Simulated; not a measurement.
Input:

Input:
```yaml
crystal:
  lattice:
    - [2.7078000508, 1.5633490882, 4.6090414224]
    - [-2.7078000508, 1.5633490882, 4.6090414224]
    - [0.0, -3.1266981764, 4.6090414224]
  atoms:
    - { symbol: Nb, position: [0.0, 0.0, 0.0] }
    - { symbol: Zn, position: [0.5, 0.0, 0.0] }
    - { symbol: Zn, position: [0.0, 0.5, 0.0] }
    - { symbol: Zn, position: [0.0, 0.0, 0.5] }
    - { symbol: Ga, position: [0.0, 0.5, 0.5] }
    - { symbol: Ga, position: [0.5, 0.0, 0.5] }
    - { symbol: Ga, position: [0.5, 0.5, 0.0] }
kpoints:
  mp_grid: { grid: [9, 9, 9] }
  band_path:
    path:
      - [[0.0, 0.0, 0.0], [0.5, 0.5, 0.5], [0.7566326121, 0.2433673879, 0.5]]  # Γ-T-H_2
      - [[0.5, -0.2433673879, 0.2433673879], [0.5, 0.0, 0.0], [0.0, 0.0, 0.0], [0.371683694, -0.371683694, 0.0]]  # H_0-L-Γ-S_0
      - [[0.628316306, 0.0, 0.371683694], [0.5, 0.0, 0.5], [0.0, 0.0, 0.0]]  # S_2-F-Γ
    npoints: 16
hamiltonian:
  xc: r2scan
  pseudopotentials: { paw: { folder: ./paw }, kind: paw }
scf:
  n_extra_bands: 14
  convergence: { dr2_threshold: 0.0000000001 }
  occupations: { method: gaussian, width: 0.1 }
checkpoint: { write: metal.run }
output:
  forces: true
  stress: true
  eigenvalues: true
  cutoff_correction: 700 eV
  dos:
    e_range: [-15.0, 12.0]
    de: 0.05
    nscf_kmesh: { grid: [14, 14, 14] }
    projected: { site_lists: { cell: [Ga, Nb, Zn] } }
```

Output (shortened):

```
Pseudopotential: Nb, paw, valence charge 13
Pseudopotential: Zn, paw, valence charge 12
Pseudopotential: Ga, paw, valence charge 13
Functional definition: r2SCAN
Crystal: 7 atoms, lattice volume = 117.067 Å³
Basis set: ecut = 500 eV, 2957 PW (Γ), exchange–correlation on 180×180×180 points (64 copies of the dense FFT grid, shifted against one another)
Bands: 58, of which v1, the nominal top of the filled ones, is band 44 counted from 1 (43 counted from 0)
Symmetry: 12 space group operations
Space group: R-3m (ITA 166), of the structure as read, at distance tolerance 4.9e-5 Å
k-points: 85 of 729
iter 1 solved again at ethr=2.63e-3 eV; its pass at ethr=3.10e-3 eV (dr2=2.31e0 eV) is discarded
SCF iter   1: F=—  HF=-25912.973937 eV  |F-HF|=—  |Δ(HF+E_count)|=         —  Δρ=4.10e-2  dr2=2.30e0  dr2_τ=2.80e-2  ethr=2.63e-3  ⟨swp⟩=1.8  Hψ=25885  notcnv=0
preconditioner: auto → Kerker (q_TF=auto, 2.602 Å⁻¹)
SCF iter   2: F=—  HF=-25912.865588 eV  |F-HF|=—  |Δ(HF+E_count)|=   1.08e-1  Δρ=2.81e-2  dr2=9.59e-1  dr2_τ=1.54e-2  ethr=2.62e-3  ⟨swp⟩=3.0  Hψ=9752  notcnv=0
preconditioner: auto → LDOS
SCF iter   3: F=—  HF=-25913.190057 eV  |F-HF|=—  |Δ(HF+E_count)|=   3.24e-1  Δρ=2.90e-2  dr2=5.36e-1  dr2_τ=4.34e-3  ethr=1.09e-3  ⟨swp⟩=2.8  Hψ=10105  notcnv=0  defer=602
SCF iter   4: F=—  HF=-25912.912617 eV  |F-HF|=—  |Δ(HF+E_count)|=   2.77e-1  Δρ=5.75e-3  dr2=2.35e-2  dr2_τ=9.12e-4  ethr=6.09e-4  ⟨swp⟩=2.5  Hψ=7728  notcnv=0  defer=602
SCF iter   5: F=—  HF=-25912.909174 eV  |F-HF|=—  |Δ(HF+E_count)|=   3.44e-3  Δρ=1.59e-3  dr2=1.84e-3  dr2_τ=3.70e-5  ethr=2.67e-5  ⟨swp⟩=2.0  Hψ=8926  notcnv=0  defer=603
SCF iter   6: F=—  HF=-25912.909596 eV  |F-HF|=—  |Δ(HF+E_count)|=   4.22e-4  Δρ=7.46e-4  dr2=5.41e-4  dr2_τ=6.25e-5  ethr=2.09e-6  ⟨swp⟩=2.0  Hψ=7744  notcnv=0  defer=603
SCF iter   7: F=—  HF=-25912.909414 eV  |F-HF|=—  |Δ(HF+E_count)|=   1.82e-4  Δρ=1.16e-4  dr2=2.99e-5  dr2_τ=6.62e-6  ethr=6.15e-7  ⟨swp⟩=2.0  Hψ=7744  notcnv=0  defer=603
SCF iter   8: F=—  HF=-25912.909419 eV  |F-HF|=—  |Δ(HF+E_count)|=   5.38e-6  Δρ=5.51e-5  dr2=1.82e-6  dr2_τ=5.41e-8  ethr=3.40e-8  ⟨swp⟩=2.2  Hψ=6610  notcnv=0  defer=603
SCF iter  12: F=-25912.909459 eV  HF=-25912.909459 eV  |F-HF|=4.37e-11  |Δ(HF+E_count)|=  3.13e-10  Δρ=2.65e-7  dr2=4.57e-11  dr2_τ=6.41e-13  ethr=1.00e-12  ⟨swp⟩=10.9  Hψ=24492  notcnv=0
SCF 1 converged in 12 iterations: F = -25912.909459 eV  dr2 = 4.57e-11
NSCF: frozen V_eff on 115 k-points
NSCF: frozen V_eff on 288 k-points
SCF converged after 12 iterations
Free energy (F): -25912.909459 eV
Harris-Foulkes:  -25912.909459 eV  (|F-HF|=4.37e-11)
Internal energy: -25912.902074 eV  (E = F + TS)
E sigma→0 (E₀):  -25912.905767 eV
Entropy (-TS):   -0.007386 eV (-1.055 meV/atom)
Estimated correction to a cutoff of 700 eV: -0.008472 eV
Fermi energy:    11.808400 eV
--- Per-component energies (eV) ---
  E_band       = -60.645757
  E_kinetic    = 1145.875339
  E_local      = -10131.680437  (includes V_loc(G=0)·N_el)
  E_nonlocal   = 2283.740232
  E_hartree    = 4915.208491
  E_xc         = -542.904668
  E_vxc        = -552.806609  (∫ρ·V_xc dr)
  E_paw        = -14852.263708  (= ΣΔE_a)
  E_vpaw       = -2668.364215  (= ΣTr[D̂ρ^β])
  E_aug_tail   = 0.000340  (compensation charges beyond the density's cutoff)
  E_vtau       = 32.171971  (kinetic-family band-sum trace: ∫τ·v_τ [+ j·A + Jᵃ·Aᵃ] dr)
  E_ewald      = -8728.178185
  E_core_change = -2.699477  (= ΣΔE_core)
  E_smearing   = -0.007386  (= −TS)
  E_closure    = 0.000000  (closes the sum)
  Σ components = -25912.909459   (vs F -25912.909459, Δ=0.00e0)
  [band-id]    e_kinetic+e_local+e_nonlocal+2·e_hartree+e_vxc+e_vpaw+e_augmentation_tail+e_vtau = -60.646398   (vs E_band -60.645757, Δ=-6.41e-4)
--- Forces (eV/Å), atoms counted from 1 ---
  atom   1  Nb     0.00000000     0.00000000     0.00000000
  atom   2  Zn     0.00000000     0.00000000     0.00000000
  atom   3  Zn     0.00000000     0.00000000     0.00000000
  atom   4  Zn     0.00000000     0.00000000     0.00000000
  atom   5  Ga     0.00000000     0.00000000     0.00000000
  atom   6  Ga     0.00000000     0.00000000     0.00000000
  atom   7  Ga     0.00000000     0.00000000     0.00000000
  max |Σ_I F_I| component: 0.0 eV/Å
--- Stress (GPa, compression-positive) ---
       -0.002099       0.000000       0.000000
        0.000000      -0.002099       0.000000
        0.000000       0.000000      -0.002188
  P = ⅓ Tr σ = -0.0021 GPa (-0.021 kbar)
--- Band table (eV; the first three rows and the last of 85) ---
  k-point 0: bands = ["-45.0039", "-20.4572", "-20.4572", "-20.3634", "-4.2061", "-4.0911", "-4.0911", "-4.0322", "-3.9493", "-3.9164", "-3.9164", "-3.7649", "-3.7649", "-3.7374", "-3.7368", "-3.7368", "-3.7064", "-3.7064", "-3.5004", "0.3293", "3.1425", …
  k-point 1: bands = ["-45.0039", "-20.4584", "-20.4576", "-20.3637", "-4.1933", "-4.0858", "-4.0754", "-4.0257", "-3.9415", "-3.9145", "-3.9107", "-3.7694", "-3.7636", "-3.7444", "-3.7419", "-3.7367", "-3.7184", "-3.7067", "-3.5147", "0.4304", "3.1736", …
  k-point 2: bands = ["-45.0038", "-20.4615", "-20.4585", "-20.3643", "-4.1599", "-4.0686", "-4.0304", "-4.0078", "-3.9204", "-3.9086", "-3.8944", "-3.7826", "-3.7663", "-3.7629", "-3.7550", "-3.7529", "-3.7358", "-3.7084", "-3.5535", "0.7301", "3.2562", …
  k-point 84: bands = ["-45.0037", "-20.4596", "-20.4589", "-20.3693", "-4.1912", "-4.0837", "-4.0731", "-4.0176", "-3.9379", "-3.9035", "-3.8998", "-3.7691", "-3.7633", "-3.7434", "-3.7398", "-3.7348", "-3.7172", "-3.7056", "-3.5148", "1.4369", "3.0098", …
```

Cost: roughly 5 core-minutes on shared cores.

The first step of the workflow began from a Materials Project structure, measured or hypothetical; the Crystallography Open Database copy checked does not list it. Whether it is the stable phase at ambient conditions was not checked. The r²SCAN relaxation kept the symmetry of its start; whether a distortion lowers the energy is not shown. No spin polarisation was allowed. Scalar-relativistic: spin–orbit coupling is off unless named, which matters more the heavier the elements.

Potentials: the earlier of the program's two PAW sets. The files were generated under PBE; for other functionals the program regenerates the frozen cores, and for LDA and PBEsol the local potential too.

The program is a plane-wave DFT code.
